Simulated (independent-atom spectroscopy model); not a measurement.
## X-ray reflectivity of MgO / InSb / ZrO₂ / SiC

Simulated: specular X-ray reflectivity by Parratt recursion with Névot-Croce roughness and Henke factors; no beam divergence or background; θ is the grazing angle of incidence, not 2θ. Photon energy 10000 eV; layers from the top.

| layer | density (g/cm³) | thickness (nm) | roughness of its top (nm) |
| --- | --- | --- | --- |
| MgO | 3.25 | 4.45 | 0.66 |
| InSb | 5.54 | 6.91 | 0.44 |
| ZrO₂ | 5.46 | 20.6 | 0.64 |
| SiC | 3.21 | substrate | 0.87 |

| θ (°) | log₁₀ R |
| --- | --- |
| 0.07 | -0.01 |
| 0.09 | -0.01 |
| 0.11 | -0.01 |
| 0.13 | -0.01 |
| 0.15 | -0.02 |
| 0.17 | -0.02 |
| 0.19 | -0.03 |
| 0.21 | -0.05 |
| 0.23 | -0.08 |
| 0.25 | -0.18 |
| 0.27 | -0.71 |
| 0.29 | -1.36 |
| 0.31 | -1.15 |
| 0.33 | -1.79 |
| 0.35 | -2.38 |
| 0.37 | -1.85 |
| 0.39 | -1.94 |
| 0.41 | -2.53 |
| 0.43 | -4.58 |
| 0.45 | -2.86 |
| 0.47 | -2.78 |
| 0.49 | -3.33 |
| 0.51 | -4.20 |
| 0.53 | -3.07 |
| 0.55 | -2.86 |
| 0.57 | -3.02 |
| 0.59 | -3.53 |
| 0.61 | -3.53 |
| 0.63 | -3.08 |
| 0.65 | -2.94 |
| 0.67 | -3.05 |
| 0.69 | -3.39 |
| 0.71 | -3.66 |
| 0.73 | -3.41 |
| 0.75 | -3.23 |
| 0.77 | -3.26 |
| 0.79 | -3.48 |
| 0.81 | -3.76 |
| 0.83 | -3.71 |
| 0.85 | -3.52 |
| 0.87 | -3.47 |
| 0.89 | -3.59 |
| 0.91 | -3.83 |
| 0.93 | -4.01 |
| 0.95 | -3.95 |
| 0.97 | -3.87 |
| 0.99 | -3.91 |
| 1.01 | -4.12 |
| 1.03 | -4.47 |
| 1.05 | -4.70 |

The reflectivity stays below one half from 0.27° on. Away from its ends the grid shows 8 minima deeper than 0.02 in log₁₀ R, and log₁₀ R is -4.7 at 1.05°.
